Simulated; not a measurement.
CoSi$_{2}$ in space group P6/mmm (No. 191; Co on 1a, Si on 2d) at seven volumes, DFT-PBEsol with PAW potentials, shape and atoms relaxed at each. One row is withheld.

```tsv
V (Å³/atom)	P (GPa)
11.044	19.00
11.408	11.61
11.772	5.32
12.136	0.00
12.500	?
12.864	-8.30
13.229	-11.49
```

Problem. Fit the shown pressures and predict the withheld one.

Solution. Third-order Birch–Murnaghan: P = (3/2)B₀(x^(7/2) − x^(5/2))[1 + (3/4)(B′ − 4)(x − 1)] with x = (V₀/V)^(2/3). Least squares on the six rows gives V₀ = 12.137 Å³/atom, B₀ = 162.4 GPa, B′ = 4.56. At V = 12.500, x = 0.9805 and P = -4.48 GPa. The run itself gave -4.50 GPa.

The cell is a constructed one: a structure type filled with these elements; neither database checked (COD, Materials Project) lists it. It is not the phase usual at ambient conditions (space group No. 225). The PBEsol relaxation kept the symmetry of its start. At this level the phase is dynamically unstable (imaginary phonons). The workflow began spin-polarised and lost its moments. The cell computed holds one magnetic atom, so no antiferromagnetic order was within reach.

Potentials: the earlier of the program's two PAW sets. The files were generated under PBE; for other functionals the program regenerates the frozen cores, and for LDA and PBEsol the local potential too.
